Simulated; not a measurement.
The Ti–Br system

Level of theory: DFT PBE, scalar-relativistic, plane waves, PAW. All cells share a 420 eV cutoff and Γ-centred k meshes spaced at most about 0.3 Å⁻¹ (about 0.25 or finer for metals, 2π included). Spin is collinear in cells that carry moments; the others ran without spin or lost their moments.

Energies over the elements count from the elements' standard structures at the same level, with no fitted energy shifts. The references include crystalline Br.

These are static total energies at zero pressure. No dispersion correction is applied, so the spacing and binding between layers, chains or molecules are poorly described (Ti2Br3 P-3m1, TiBr2 C2/m, TiBr3 P6_3/mcm, TiBr4 Pa-3). Kohn–Sham gaps at this level usually fall short of measured ones. In such compounds of Ti a zero gap at this level may well be an artefact, since no Hubbard U is applied. In Ti3Br R3m, Ti2Br Fm-3m an odd number of electrons in the primitive cell allows no gap without spin; a larger cell or a magnetic state could open one. A magnetic state wasn't ruled out in cells without spin, among them Ti3Br R3m, Ti2Br Fm-3m. The reference form of Br is held partly by dispersion forces, which this level lacks. The magnetic state reached may not be the lowest.

Database cells and invented structures were relaxed alike (other known phases may be missing); the table has the lowest at each composition. Compounds that the Crystallography Open Database lists and that weren't computed: Ti7Br16. The Crystallography Open Database lists cells of TiBr2, TiBr3 in space groups or compositions that no row was matched to. With those missing, distances from the hull are lower bounds, and a phase on this hull needn't be on the true one. The lowest database cell of Ti (-0.005) lies slightly below the reference, and the hull starts from that value.

| phase | lowest structure | reached from | V (Å³/atom) | ΔE_f (eV/atom) | above hull (eV/atom, at least) | gap on mesh (eV) | sum of site moments (μB/atom) |
| --- | --- | --- | --- | --- | --- | --- | --- |
| Ti3Br | R3m (No. 160) | a relaxed cell, shaken at random and relaxed again | 17.1 | -0.022 | 0.403 | 0.00 | - |
| Ti2Br | Fm-3m (No. 225) | anti-fluorite type (Fm-3m) | 18.6 | 0.410 | 0.975 | 0.00 | - |
| Ti3Br2 | P-3m1 (No. 164) | anti-A-type sesquioxide type (P-3m1) | 18.6 | 0.296 | 0.973 | 0.00 | 0.17 |
| TiBr | P6_3mc (No. 186) | wurtzite type (P6_3mc) | 20.7 | -0.306 | 0.539 | 0.00 | 0.28 |
| Ti2Br3 | P-3m1 (No. 164) | A-type sesquioxide type (P-3m1) | 23.4 | -0.677 | 0.335 | 0.00 | 0.07 |
| TiBr2 | C2/m (No. 12) | Ti2C type (R-3m), changed on relaxing | 28.7 | -1.075 | 0.049 | 0.00 | 0.00 |
| TiBr3 | P6_3/mcm (No. 193) | TiCl3 type (P6_3/mcm) | 36.5 | -1.264 | 0.000 | 0.00 | 0.00 |
| TiBr4 | Pa-3 (No. 205) | a cell as deposited in COD | 49.2 | -1.241 | 0.000 | 2.86 | - |

On the hull of the phases computed: TiBr3, TiBr4. The deepest is TiBr3 at -1.264 eV/atom. Invented structures that reach it: TiBr3.

TiBr2 in this cell would release 49 meV/atom by parting into 11.1 % Ti + 88.9 % TiBr3 (shares of atoms). Ti2Br3 in this cell would release 0.34 eV/atom by parting into 20.0 % Ti + 80.0 % TiBr3 (shares of atoms). Ti3Br in this cell would release 0.40 eV/atom by parting into 66.7 % Ti + 33.3 % TiBr3 (shares of atoms). Some candidate types were left out of the draw beforehand, so a known form may be missing.
